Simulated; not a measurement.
ScAg:
```
CELL_PARAMETERS angstrom
      3.38196     0.00000     0.00000
      0.00000     3.38196     0.00000
      0.00000     0.00000     3.38196
ATOMIC_POSITIONS crystal
  Sc 0.50000 0.50000 0.50000
  Ag 0.00000 0.00000 0.00000
```

Relaxed with PBEsol. Special points in fractions of this cell's reciprocal vectors: Γ (0.000, 0.000, 0.000); X (0.000, 0.500, 0.000); M (0.500, 0.500, 0.000); R (0.500, 0.500, 0.500).

Problem. List the band energies nearest the Fermi level at these points for DFT-PBEsol with PAW potentials.

Solution. In eV from the Fermi level; about four levels below and three above (degenerate sets whole), none deeper than 8.9 eV; points with the same levels are listed once.

```csv
k,below,above
Γ,-5.82 -5.82 -4.74 -4.74 -4.74,0.56 0.56 2.77 2.77 2.77
X,-4.97 -4.97 -4.62 -3.30 -2.45,0.04 1.12 1.12
M,-4.19 -1.82 -0.01 -0.01,0.92 2.38 2.38
R,-4.16 -4.16 -1.30 -1.30 -1.30,3.31 3.31 3.77
```

Space group Pm-3m (CsCl type). The cell is a constructed one: a structure type filled with these elements; the Crystallography Open Database files this formula in space group No. 221, but the cells were not matched. Its standing as an ambient phase is unchecked. The cell was relaxed with PBEsol under the symmetry of its start; of distortions, only those at the zone centre were tested. No spin polarisation was allowed. Spin–orbit coupling is left out wherever it is not named.

Potentials: the earlier of the program's two PAW sets. The files were generated under PBE; for other functionals the program regenerates the frozen cores, and for LDA and PBEsol the local potential too.
